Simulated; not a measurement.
Total density of states per atom from the unnamed program at the PBE level (PAW), in 0.25 eV bins, energy from the valence-band maximum:

```
E (eV) | states/eV/atom
    -7.90 | ############ 0.30
    -7.65 | ########## 0.25
    -7.40 | #### 0.11
    -7.15 | #### 0.11
    -6.90 | ####### 0.18
    -6.65 | ######### 0.23
    -6.40 | ########### 0.28
    -6.15 | ######### 0.23
    -5.90 | ####### 0.19
    -5.65 | ####### 0.17
    -5.40 | ### 0.08
    -5.15 | ##### 0.12
    -4.90 | ####### 0.17
    -4.65 |  0.00
    -4.40 | ######### 0.23
    -4.15 | ###### 0.15
    -3.90 | ########## 0.25
    -3.65 | #################### 0.52
    -3.40 | ########## 0.25
    -3.15 | ################ 0.40
    -2.90 | ############# 0.33
    -2.65 | ################# 0.44
    -2.40 | #################### 0.51
    -2.15 | #################### 0.51
    -1.90 | ################### 0.49
    -1.65 | ######################## 0.63
    -1.40 | ########################## 0.66
    -1.15 | ################### 0.47
    -0.90 | ############### 0.37
    -0.65 | ############## 0.36
    -0.40 | ### 0.07
    -0.15 | # 0.03
     0.10 |  0.00
     0.35 |  0.00
     0.60 |  0.00
     0.85 |  0.00
     1.10 |  0.00
     1.35 | ### 0.07
     1.60 | ####### 0.18
     1.85 | ########## 0.26
     2.10 | ###################### 0.56
     2.35 | ############### 0.39
     2.60 | ################ 0.41
     2.85 | ########################## 0.65
     3.10 | ############ 0.31
     3.35 | ####################### 0.59
     3.60 | ###################### 0.56
     3.85 | ################# 0.44
     4.10 | ############################# 0.74
     4.35 | ########################## 0.65
     4.60 | ############################## 0.77
```

Task: Which of these materials gives this?
A) C3H, diamond (111) sheet of 3 bilayers layer
B) MoAs4Ge2, MA2Z4 (prismatic core, outer Z over the empty site)-type layer
C) SnH, capped honeycomb (chair)-type layer
D) Ge2H, H-ended (001) 2×1 sheet of 4 planes layer

Result: D, Ge2H, H-ended (001) 2×1 sheet of 4 planes layer

Space group P2/m (H-ended (001) 2×1 sheet of 4 planes). The layer was typed in or built on a layer type; whether it exists free-standing was not checked. The cell was relaxed with PBE under the symmetry of its start; its stability against distortions is not shown here. Scalar-relativistic: spin–orbit coupling is off unless named, which matters more the heavier the elements.

Potentials: the later of the program's two PAW sets.
